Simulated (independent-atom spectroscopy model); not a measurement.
Simulated without chemical shifts from Dirac-Slater cross sections, dipole angular factors and TPP-2M paths; analyser transmission is flat. The TPP-2M gap parameter is 5.5 eV. Listed are full shells bound by more than 14 eV, with kinetic energy above 150 eV and area above 1 % of the strongest (a doublet is listed only if both partners pass the cuts on binding and kinetic energy, and then whole if its stronger partner passes 1 %); Auger lines and the 2s levels of N, O and F are left out, and shallow levels are bands in real solids. Conditions: photon energy 1486.7 eV, 54.7° between source and analyser; density 6.51 g/cm³.

**Question.** Every element of the compound shows at least one peak. Which elements are present, and in what ratio?

```tsv
binding energy (eV)	relative intensity
16.8	3.1
19.3	1.5
34.3	1.6
102.5	24.4
105.3	16.9
196.0	17.5
205.8	8.4
274.7	6.9
532.0	21.1
836.0	100.0
853.0	67.9
1128.0	30.1
1209.0	11.7
```

In this model the signal per atom, relative to the largest, is 1.00 for the peak at 836.0, 0.140 for the peak at 532.0.

**Answer.** La₂O₃. Assignments: 16.8 La 5p3/2, 19.3 La 5p1/2, 34.3 La 5s, 102.5 La 4d5/2, 105.3 La 4d3/2, 196.0 La 4p3/2, 205.8 La 4p1/2, 274.7 La 4s, 532.0 O 1s, 836.0 La 3d5/2, 853.0 La 3d3/2, 1128.0 La 3p3/2, 1209.0 La 3p1/2. Intensity over signal per atom gives La 100.0/1.00 ≈ 100, O 21.1/0.140 ≈ 150, in the ratio 2 : 3.
